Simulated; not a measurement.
# Predicting ε∞ from gap

The table holds gap and ε∞ of 7 crystals, one entry left out.

Where the numbers come from: gap: HSE06, on its own or a semilocal cell; ε∞: PBE, linear response, mean over directions (which differ by under 30 %). Cells of the HSE06 gaps: the measured cell for N; the r²SCAN cell for CaF2, CsCl; its own cell for sapphire, MgO, cubic BN, MgF2. ε∞ of N: at the measured cell.

Runs started from generated or typed cells: CaF2 (for some of its values); CsCl (for some of its values); MgO; cubic BN. Over 15 meV/atom above the lowest phase of their formula at hand: cubic BN (60 meV/atom, r²SCAN). Spin–orbit coupling is left out unless named; in separate runs it moves the gap by CsCl −0.06 eV (r²SCAN).

```
crystal             E_g (eV)    ε∞
------------------  --------  ----
N (α-N2)                9.82  1.59
CaF2 (fluorite)         9.45  2.26
CsCl (CsCl type)        6.53  2.74
sapphire (α-Al2O3)      8.16   ___
MgO (rock salt)         6.56  3.24
cubic BN                5.81  4.61
MgF2 (rutile)           9.40  2.01
```

Fit ln(ε∞) = c + k × ln(gap) by least squares to the 6 complete rows, with the units of the table, and predict the withheld value.

Logarithms (x, y): N (2.284, 0.464); CaF2 (2.246, 0.815); CsCl (1.876, 1.008); MgO (1.881, 1.176); cubic BN (1.760, 1.528); MgF2 (2.241, 0.698). Means: x̄ = 2.048, ȳ = 0.948. Sums of products about the means: Sxx = 0.2726, Sxy = −0.4042. Slope k = −0.4042/0.2726 = −1.48; intercept c = 0.948 − (−1.48) × 2.048 = 3.979; r² = 0.85. For sapphire, x = 2.099, so y = 3.979 + (−1.48) × 2.099 = 0.872 and ε∞ = e^(0.872) = 2.39.

The calculation gives 3.27, 37 % above the estimate. The fitted rows scatter by 16 % (standard error of the fit), so this miss is up to twice the scatter, in the logarithm; the row farthest from the line is CsCl. The usual reason for the trend: the electronic response sums transitions across the gap, so it shrinks as the gap widens. The line is a summary of these rows, no law.

HSE06 gaps come from coarse meshes and special points. Where several phases of a formula are at hand, those over 0.1 eV/atom above the lowest were not drawn (by r²SCAN where it compared them, else by the largest value; a layered or molecular lowest phase counts only with a dispersion term); other phases could lie lower still. Crystals of Pb, Bi, Tl or Hg, those whose gap spin–orbit coupling moves by over 0.3 eV, and those of Te, I or Sb with no such test at hand were not drawn. The rows are a sample with a lean to familiar crystals, kept because the fitted rows follow a line with r² over 0.75 in the expected sense, which many samples do not; the withheld row is never an end of the range. Limits of the draw: gap over 3.5 eV, ε₀ under 150; for ε, a gap over 0.5 eV at its level, values under 300, no layered crystals; no unfamiliar magnets, and cubic perovskites only if shown or known to be stable. As a rule kept out of such tables: 4f compounds, open-shell compounds run without a Hubbard term, cells found unstable in the tests at hand, cells close to a higher symmetry, and runs set to a pressure or over 12 % in volume from the crystal's fullest run.
